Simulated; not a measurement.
Below is a relaxed structure of Ga2Cu. It was relaxed at this level from a cell as deposited in COD.

Theory: DFT PBE, scalar-relativistic, plane waves, PAW. Cutoff 420 eV, Γ-centred mesh, Gaussian smearing, no spin polarisation.

```xyz
3
Lattice="2.8606 0.0000 0.0000 0.0000 2.8606 0.0000 0.0000 0.0000 5.8490" Properties=species:S:1:pos:R:3 pbc="T T T"
Ga    1.4303    1.4303    1.6552
Ga    1.4303    1.4303    4.1938
Cu    0.0000    0.0000    0.0000
```

The zero of energy is the elements' standard structures at the same level; no fitted shifts are applied.

Task: What space group does it have?

Result: P4/mmm (No. 123). Conventional cell: a = 2.861 Å, c = 5.849 Å. Ga is surrounded by 1 Ga at 2.54 Å, 4 Cu at 2.61 Å and 4 Ga at 2.86 Å; Cu has 8 Ga at 2.61 Å and 4 Cu at 2.86 Å.

Task: How far does it lie from the elements in energy?

Result: −0.08 eV/atom.

Task: Is it a metal?

Result: Yes, bands cross the Fermi level on the 16×16×8 mesh.

The last run used a 16×16×8 mesh (in the run's order of axes) for its 3-atom cell and Gaussian smearing of 0.10 eV. A later test with randomly moved atoms came back to the same energy, though modes that don't fit the test's cell weren't probed. Another cell of Ga2Cu relaxed alike, in Fm-3m, lies 13 meV/atom lower, so this cell isn't the stable form at this level.

Wall-clock times with 3 atoms in the input, where recorded: PBE single point, 1 s; PBE cell relaxation (3 runs), 9.6 to 40 s each. They ran on one thread of AMD EPYC 9R45 (Zen 5). Launch command: `dft run input.yaml --threads 1 --pin off --max-ram 2560MiB --backend cpu --events-out ev --progress --plain --runs-dir out`. Each time covers all that its run computed. The hosts were shared with other jobs. The program was a development build.
